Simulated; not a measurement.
## Hg3Se2Br2: Hg-201 nuclear quadrupole resonance

Cell: a structure deposited in the COD, relaxed with PBE at fixed cell and then changed (all 4 Te of one site replaced by Se, ions relaxed).

Space group I2_13 (No. 199); a = 9.5400 Å.

```
site  Wyckoff  site symmetry       x       y       z
  Hg      12b            2..  0.3022  0.0000  0.2500
  Se       8a            .3.  0.2653  0.2653  0.2653
  Br       8a            .3.  0.0040  0.0040  0.0040
```

One atom of each set is listed; the run and its k-mesh use a cell of 14 atoms with edges of 8.26, 8.26, 8.26 Å.

Level of theory: DFT, PBE, plane waves and PAW, scalar-relativistic, 420 eV cutoff, Γ-centred 4×4×4 k-points, Fermi–Dirac smearing 0.02 eV.

Hg-201: I = 3/2, Q = 387.0 mb (year-2017 value). Static lattice, zero field.

Q: At which frequencies do the Hg-201 NQR lines lie?

A: For I = 3/2 there is one line, ν = (|C_Q|/2)(1 + η²/3)^½.

| site | atoms | V_zz (10²¹ V/m²) | C_Q (MHz) | η | line frequencies (MHz) |
| --- | --- | --- | --- | --- | --- |
| Hg | 6 | -41.0 | -384 | 0.11 | 192.2 |


Spin–orbit coupling is left out, which by the program's warning shifts gradients at and beside Hg by some per cent, and by up to a factor of two.

Timing: the run behind this (14 atoms in its input) took 3 min of wall time on one thread of Arm Neoverse V1, with a peak memory of 0.96 GiB. Launch command: `dft run input.yaml --threads 1 --pin off --max-ram 3072MiB --backend cpu --events-out ev --progress --plain --runs-dir out`. The host was shared, so the time is rough. The program was a development build.
